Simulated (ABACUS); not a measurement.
Band structure of SiC (P6_3mc, 16 atoms in the cell; from Materials Project mp-567505).

```yaml
crystal:
  lattice:
    - [3.07718, 0.00000, 0.00000]
    - [-1.53859, 2.66492, 0.00000]
    - [0.00000, 0.00000, 20.12563]
  atoms:
    - { symbol: Si, position: [0.33333, 0.66667, 0.87520] }
    - { symbol: Si, position: [0.66667, 0.33333, 0.37520] }
    - { symbol: Si, position: [0.33333, 0.66667, 0.62499] }
    - { symbol: Si, position: [0.66667, 0.33333, 0.12499] }
    - { symbol: Si, position: [0.00000, 0.00000, 0.00009] }
    - { symbol: Si, position: [0.00000, 0.00000, 0.50009] }
    - { symbol: Si, position: [0.66667, 0.33333, 0.75010] }
    - { symbol: Si, position: [0.33333, 0.66667, 0.25010] }
    - { symbol: C, position: [0.33333, 0.66667, 0.34413] }
    - { symbol: C, position: [0.66667, 0.33333, 0.84413] }
    - { symbol: C, position: [0.66667, 0.33333, 0.21872] }
    - { symbol: C, position: [0.33333, 0.66667, 0.71872] }
    - { symbol: C, position: [0.00000, 0.00000, 0.59385] }
    - { symbol: C, position: [0.00000, 0.00000, 0.09385] }
    - { symbol: C, position: [0.33333, 0.66667, 0.96893] }
    - { symbol: C, position: [0.66667, 0.33333, 0.46893] }
```

Computed with LDA (PW92), PseudoDojo 0.4 standard norm-conserving LDA (tails mended) pseudopotentials (plane waves; ABACUS 3.10.1).

Settings: KPT = MP 7 7 1 0 0 0; basis_type = pw; dft_functional = PWLDA; ecutwfc = 82 Ry; smearing_method = gaussian; smearing_sigma = 0.00367493 Ry; potentials = PseudoDojo 0.4 standard norm-conserving LDA (tails mended); symmetry = 1; symmetry_prec = 1e-05; ks_solver = dav; scf_nmax = 100; scf_thr = 1.0e-09 Ry; mixing_type = broyden; mixing_beta = 0.7.

The structure comes from a collection of computed structures, made at another level of theory; the collection holds predicted forms beside known ones.

**Question.** Predict the gap along the standard path and the places of the band edges.

**Answer.** The gap along the path is 1.74 eV, from Γ to M; the smallest direct gap on it is 2.83 eV.

Points are given in units of this cell's reciprocal vectors. Levels in eV from the top of the valence band on the path, bands 29 to 36:
```
point                   29     30     31     32    33    34    35    36
-------------------  -----  -----  -----  -----  ----  ----  ----  ----
Γ (0 0 0)            -0.18  -0.03   0.00   0.00  5.20  5.26  5.59  5.85
M (0.5 0 0)          -1.54  -1.51  -1.41  -1.10  1.74  1.92  2.80  3.07
K (0.333 0.333 0)    -2.50  -2.44  -2.17  -2.17  3.20  3.93  4.05  4.05
A (0 0 0.5)          -0.05  -0.05  -0.05  -0.05  5.22  5.22  5.69  5.69
L (0.5 0 0.5)        -1.63  -1.63  -1.22  -1.22  1.86  1.86  2.85  2.85
H (0.333 0.333 0.5)  -2.63  -2.63  -2.02  -2.02  3.51  3.51  3.89  3.89
```

“Tails mended”: in these copies of the files the far tail of each local potential was reset to the Coulomb form.
